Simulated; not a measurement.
PaIn3 in the AuCu3-type structure

Level of theory: DFT, PBEsol, scalar-relativistic, collinear spin; plane waves to 420 eV with PAW datasets, 8×8×8 k-mesh, Gaussian smearing of 0.05 eV. The datasets are the program's generated set soft_2.

```xyz
4
Lattice="4.5735 0.0000 0.0000 0.0000 4.5735 0.0000 0.0000 0.0000 4.5735" Properties=species:S:1:pos:R:3 pbc="T T T"
Pa    0.0000    0.0000    0.0000
In    0.0000    2.2867    2.2867
In    2.2867    2.2867    0.0000
In    2.2867    0.0000    2.2867
```

This is a trial structure made by placing the elements on a prototype's sites, so it needn't be the stable form.

Magnetic state: ferromagnetic, site spin moments Pa 0.33 μB.

Cell and atoms are those of this level's equilibrium.

The cell has space group Pm-3m (read at 0.01 Å). In it the stress is 0.07, 0.07, 0.07, 0.00, 0.00, 0.00 GPa and the largest force component 0.000 eV/Å. Each change below starts from this cell, without further relaxation. Stress is in GPa, positive in compression, in the order xx, yy, zz, yz, xz, xy; energies are counted from the cell above and are free energies with the smearing's entropy, which match forces and stress in a metal.

**Question.** What happens when atom 4 (In) is moved by 0.02 Å along x?

**Answer.** The energy changes by 1.1 meV per cell, and the force on it along the shift is -0.111 eV/Å (−F/u = 5.54 eV/Å²). Stress: 0.07, 0.07, 0.08, 0.00, 0.00, 0.00.
```tsv
atom	Fx (eV/Å)	Fy	Fz
Pa1	0.083	0.000	0.000
In2	0.034	0.000	0.000
In3	-0.006	0.000	0.000
In4	-0.111	0.000	0.000
```
In a harmonic crystal the energy would rise by −½F·u = ½ × 5.54 × 0.02² eV = 1.1 meV, which matches.

**Question.** What stress follows from an engineering strain of 2 % in xz, atoms carried along?

**Answer.** 0.14, 0.09, 0.14, 0.00, -1.19, 0.00 GPa; the energy changes by 7.3 meV per cell. Spin moments: Pa 0.35 μB.
The change of the stress over the strain gives a clamped-atom stiffness of about 60 GPa for this component.
In a harmonic crystal the energy would rise by V(½Cε² − σ₀ε), with σ₀ the stress of the unstrained cell, = 7.1 meV, which matches.

These numbers lack spin–orbit coupling. The run wasn't fully tested for a lower electronic state. Site moments are of spin, integrated over atomic spheres. No antiparallel order was tried.

Run times: 3 timed runs behind this (inputs of 4 atoms) needed 6.8 to 20 s of wall time each, on 4 threads (processor not recorded). The program was a development build.
